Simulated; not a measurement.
ZnInGaO4:
```cif
data_Ga3In3O12Zn3
_chemical_formula_sum 'Zn3 In3 Ga3 O12'
_space_group_name_H-M_alt 'R3m :H'
_space_group_IT_number 160
_space_group_name_Hall 'R 3 -2"'
_cell_length_a 3.31510
_cell_length_b 3.31510
_cell_length_c 25.75236
_cell_angle_alpha 90.000
_cell_angle_beta 90.000
_cell_angle_gamma 120.000
loop_
_atom_site_label
_atom_site_type_symbol
_atom_site_symmetry_multiplicity
_atom_site_Wyckoff_symbol
_atom_site_fract_x
_atom_site_fract_y
_atom_site_fract_z
_atom_site_occupancy
Zn1 Zn 3 a 0.00000 0.00000 0.78131 1
In1 In 3 a 0.00000 0.00000 0.99705 1
Ga1 Ga 3 a 0.00000 0.00000 0.21287 1
O1 O 3 a 0.00000 0.00000 0.70489 1
O2 O 3 a 0.00000 0.00000 0.28876 1
O3 O 3 a 0.00000 0.00000 0.87883 1
O4 O 3 a 0.00000 0.00000 0.13628 1
```
(The calculation used a cell of 7 atoms; values per cell refer to that cell.)

Relaxed with PBEsol.

Q: Give the optical modes at the zone centre with their infrared activity from DFPT, the unnamed program at the PBEsol level (PAW).

A: Transverse frequencies, without the LO–TO term; a row sums one degenerate level.

```tsv
ω (cm⁻¹)	degeneracy	IR ((D/Å)²/amu)	activity	symmetry
87	2	0.02	IR	E
132	2	0.03	IR	E
185	1	4.37	IR	A1
218	1	0.67	IR	A1
322	1	18.74	IR	A1
341	2	15.31	IR	E
362	2	21.17	IR	E
413	2	14.78	IR	E
483	1	9.00	IR	A1
546	2	12.17	IR	E
574	1	1.21	IR	A1
625	1	0.59	IR	A1
```

Q: How high does the top mode go among those that the LO–TO term moves?

A: 619 cm⁻¹ for q along x, 619 cm⁻¹ for q along y, 639 cm⁻¹ for q along z.

Symmetry was held in the PBEsol relaxation.

Potentials: the earlier of the program's two PAW sets. The files were generated under PBE; for other functionals the program regenerates the frozen cores, and for LDA and PBEsol the local potential too.
